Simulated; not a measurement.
Simulated powder pattern, Cu Kα, λ = 1.54184 Å (kinematic, ideal powder, no thermal factors, no anomalous dispersion; the 30 strongest lines at most, above 1 %, up to 2θ = 90°):

```tsv
2θ (°)	d (Å)	I/Imax (%)
28.04	3.182	18
31.95	2.801	65
43.02	2.103	100
56.93	1.617	26
57.96	1.591	8.1
64.65	1.442	9.9
66.79	1.401	7.3
67.73	1.384	14
73.93	1.282	19
85.64	1.134	16
```

The pattern belongs to a structure relaxed with plane-wave PAW r²SCAN.

The compound is MoP.

Problem. Give the crystal system and the lattice parameters.

Solution. hexagonal, P-6m2; a = 3.235 Å, c = 3.182 Å.

The r²SCAN relaxation kept the symmetry of its start; of distortions, only those at the zone centre were tested. The run is not spin-polarised.

Potentials: the later of the program's two PAW sets.
